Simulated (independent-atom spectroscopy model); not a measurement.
**X-ray reflectivity of Zr / Ti / SiC**

Model calculation of the specular X-ray reflectivity by Parratt recursion with Névot-Croce roughness and Henke factors; no beam divergence or background; θ is the grazing angle of incidence, not 2θ. Photon energy 10000 eV; layers from the top.

```tsv
layer	density (g/cm³)	thickness (nm)	roughness of its top (nm)
Zr	6.44	2.29	0.68
Ti	3.99	8.06	0.42
SiC	3.21	substrate	0.5
```

(θ (°), log₁₀ R): (0.100, -0.02), (0.150, -0.03), (0.200, -0.08), (0.250, -0.64), (0.300, -1.08), (0.350, -1.49), (0.400, -1.81), (0.450, -1.98), (0.500, -2.09), (0.550, -2.21), (0.600, -2.38), (0.650, -2.59), (0.700, -2.80), (0.750, -2.97), (0.800, -3.08), (0.850, -3.18), (0.900, -3.31), (0.950, -3.48), (1.000, -3.70), (1.050, -3.95), (1.100, -4.17), (1.150, -4.33), (1.200, -4.46), (1.250, -4.62), (1.300, -4.85), (1.350, -5.19), (1.400, -5.69), (1.450, -6.44), (1.500, -7.11), (1.550, -7.01), (1.600, -7.30), (1.650, -7.62), (1.700, -6.81), (1.750, -6.38), (1.800, -6.19), (1.850, -6.15), (1.900, -6.20), (1.950, -6.33), (2.000, -6.47), (2.050, -6.56)

The reflectivity stays below one half from 0.25° on. Away from its ends the grid shows 2 minima deeper than 0.02 in log₁₀ R, and log₁₀ R is -6.6 at 2.05°.
